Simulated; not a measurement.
Here is the system:

SnTe (rock salt, Fm-3m), a = b = c = 6.4094 Å, α = β = γ = 90.00°; the cell used has 2 atoms.

This is the PBE-relaxed structure.

All from the unnamed program at the PBE level (PAW), unless another level is named. Estimate the formation energy from the elements (no fitted shifts).

-0.29 eV/atom.

And the band gap?

0.05 eV (direct).

Give the valence-band maximum.

at L.

Symmetry was held in the PBE relaxation. The references are the lowest solids computed at this level, not always the standard phases. Scalar-relativistic: spin–orbit coupling is off unless named, which matters more the heavier the elements.

Potentials: the later of the program's two PAW sets.
